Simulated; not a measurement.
BeCo (CsCl type, space group No. 221) at seven volumes, plane-wave PAW PBEsol, scaled uniformly. One row is withheld.

| V (Å³/atom) | P (GPa) |
|---|---|
| 7.686 | 24.47 |
| 7.940 | 15.03 |
| 8.193 | 6.95 |
| 8.446 | 0.02 |
| 8.700 | -5.93 |
| 8.953 | ? |
| 9.207 | -15.40 |

Fit the shown pressures and predict the withheld one.

Third-order Birch–Murnaghan: P = (3/2)B₀(x^(7/2) − x^(5/2))[1 + (3/4)(B′ − 4)(x − 1)] with x = (V₀/V)^(2/3). Least squares on the six rows gives V₀ = 8.447 Å³/atom, B₀ = 213.4 GPa, B′ = 4.11. At V = 8.953, x = 0.9620 and P = -11.02 GPa. The run itself gave -11.03 GPa.

Space group Pm-3m (CsCl type). The cell is a constructed one: a structure type filled with these elements; the Crystallography Open Database files this formula in space group No. 221, but the cells were not matched. Its standing as an ambient phase is unchecked. Symmetry was held in the PBEsol relaxation; whether a distortion lowers the energy is not shown. Spin order of the final state: ferromagnetic, the only order run, not a proven ground state. The cell computed holds one magnetic atom, so no antiferromagnetic order was within reach.

Potentials: the earlier of the program's two PAW sets. The files were generated under PBE; for other functionals the program regenerates the frozen cores, and for LDA and PBEsol the local potential too.
